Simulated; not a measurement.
Input and command of a calculation (plane waves; scalar-relativistic PAW potentials unless the input names others):

```yaml
crystal:
  lattice:
    - [0.0, 2.5036911272, 2.5036911272]
    - [2.5036911272, 0.0, 2.5036911272]
    - [2.5036911272, 2.5036911272, 0.0]
  atoms:
    - { symbol: Zn, position: [0.0, 0.0, 0.0] }
    - { symbol: S, position: [0.75, 0.75, 0.75] }
basis:
  ecutwfc: 420
kpoints:
  mp_grid: { grid: [10, 10, 10] }
hamiltonian:
  xc: pbesol
scf:
  occupations: { method: fermi_dirac, width: 0.3 }
  n_extra_bands: 0
  max_iter: 100
output:
  forces: true
  eigenvalues: true
  stress: true
```

```bash
dft run input.yaml --threads 1 --pin off --max-ram 3072MiB --backend cpu --events-out ev --progress --plain --runs-dir out
```

Question: What is wrong with this input?

Answer: The program refuses it, because of too few bands (scf.n_extra_bands: not typed → 0). With the sound run's settings it is accepted.

Abridged log:
```
Error: inconsistent input (scf.n_extra_bands, scf.occupations.method): n_bands = 9 leaves no empty band above the 9 bands per channel that the deck's 18 electrons occupy, and the occupations search for the Fermi level (a smearing at a finite width, or tetrahedra): a level found among occupied bands alone can fill a metal as an insulator; raise scf.n_extra_bands until at least 10 bands are solved (omitted, it auto-derives to 14) (see scf.n_extra_bands in the input reference)
```